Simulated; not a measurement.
Here is the system:

BaO:
```xyz
2
Lattice="0.0000 2.7720 2.7720 2.7720 0.0000 2.7720 2.7720 2.7720 0.0000" Properties=species:S:1:pos:R:3 pbc="T T T"
Ba     0.0000     0.0000     0.0000
O      2.7720     2.7720     2.7720
```

This is the r²SCAN-relaxed structure.

Q: All from r²SCAN in a plane-wave PAW code, unless another level is named. Estimate the Hill bulk and shear moduli.

A: 75.9 and 37.3 GPa.

Q: What about the zero-point energy?

A: 29.5 meV/atom.

Space group Fm-3m (rock salt). The r²SCAN relaxation kept the symmetry of its start; phonons on a q-mesh show no instability. Scalar-relativistic: spin–orbit coupling is off unless named, which matters more the heavier the elements.

Potentials: the later of the program's two PAW sets.
